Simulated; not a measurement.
Question: Free-standing sheets of InSe, GaSe-type layer and P, Pm layer (a phosphorus sheet with ten atoms per cell, not black phosphorene) are relaxed with DFT-r²SCAN+D4 with PAW potentials, and their levels computed with HSE06. Aligned at the vacuum level, what band offsets and what type of junction result?

Answer: InSe: VBM -6.48, CBM -4.11 eV; P: VBM -5.49, CBM -3.68 eV. Valence offset 0.99 eV (P higher), conduction offset 0.43 eV (InSe lower): type II (staggered).

Natural alignment of Kohn–Sham levels: no interface dipole, strain or quasiparticle shift.

All cells were relaxed under the symmetry of their starts (and spin orders); stability against distortions was not tested throughout. Scalar-relativistic: spin–orbit coupling is off unless named, which matters more the heavier the elements.

Potentials: the later of the program's two PAW sets.

Edges and masses are those of Kohn–Sham bands, whose gap is no quasiparticle gap.
